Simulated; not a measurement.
ScSiO in space group P4/nmm (No. 129; Sc on 2c, Si on 2a, O on 2c) at seven volumes, PBE in a plane-wave PAW code, shape and atoms relaxed at each. One row is withheld.

```tsv
V (Å³/atom)	P (GPa)
12.180	?
12.581	9.01
12.983	4.12
13.384	0.00
13.786	-3.48
14.187	-6.38
14.589	-8.78
```

Problem. Fit the shown pressures and predict the withheld one.

Solution. Third-order Birch–Murnaghan: P = (3/2)B₀(x^(7/2) − x^(5/2))[1 + (3/4)(B′ − 4)(x − 1)] with x = (V₀/V)^(2/3). Least squares on the six rows gives V₀ = 13.383 Å³/atom, B₀ = 125.6 GPa, B′ = 4.85. At V = 12.180, x = 1.0648 and P = 14.88 GPa. The run itself gave 14.79 GPa.

The start of the workflow was typed in or built on a structure type; neither database checked (COD, Materials Project) lists it. Its standing as an ambient phase is unchecked. The cell was relaxed with PBE under the symmetry of its start; its stability against distortions is not shown here. The run is not spin-polarised.

Potentials: the earlier of the program's two PAW sets.
